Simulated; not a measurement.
ScNiN2 in space group R-3m (No. 166; Sc on 3b, Ni on 3a, N on 6c) under volume change, the unnamed program at the PBEsol level (PAW), shape and atoms relaxed at each volume.

```csv
V (Å³/atom),E − E(relaxed) (meV/atom),P (GPa)
12.131,19.7,8.51
12.518,4.7,4.00
12.905,0.0,-0.01
13.292,4.3,-3.47
13.680,16.4,-6.49
```

### Question
What does a third-order Birch–Murnaghan fit give for V₀, B₀ and B′?

### Answer
V₀ = 12.91 Å³/atom, B₀ = 124 GPa, B′ = 3.5.

The start of the workflow was typed in or built on a structure type; neither database checked (COD, Materials Project) lists it. Whether it is the stable phase at ambient conditions was not checked. The cell was relaxed with PBEsol under the symmetry of its start; whether a distortion lowers the energy is not shown. Spin order of the final state: ferromagnetic, the only order run, not a proven ground state. No Hubbard U is applied.

Potentials: the earlier of the program's two PAW sets. The files were generated under PBE; for other functionals the program regenerates the frozen cores, and for LDA and PBEsol the local potential too.
